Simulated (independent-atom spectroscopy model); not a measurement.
## LaI₂: electron backscattering and penetration

Material: LaI₂, density 6.07 g/cm³ (from a cell in the Crystallography Open Database). Monte Carlo simulation with 6000 electron tracks, free-atom Dirac elastic cross sections and the Joy-Luo stopping power; no straggling, secondaries or channelling.

Beam tilt 70° from the normal.

| beam (keV) | backscatter coefficient | mean exit energy / beam energy | depth holding 99 % of tracks (nm) | median deposition depth (nm) | radius holding 90 % of exits (nm) |
| --- | --- | --- | --- | --- | --- |
| 10 | 0.64 | 0.83 | 470 | 120 | 270 |
| 25 | 0.66 | 0.85 | 2000 | 520 | 1100 |
| 30 | 0.66 | 0.85 | 2800 | 710 | 1500 |

Run: 1.4 s of CPU time on 1 thread of Intel(R) Xeon(R) Processor @ 2.60GHz (shared host), peak memory 0.87 GiB.
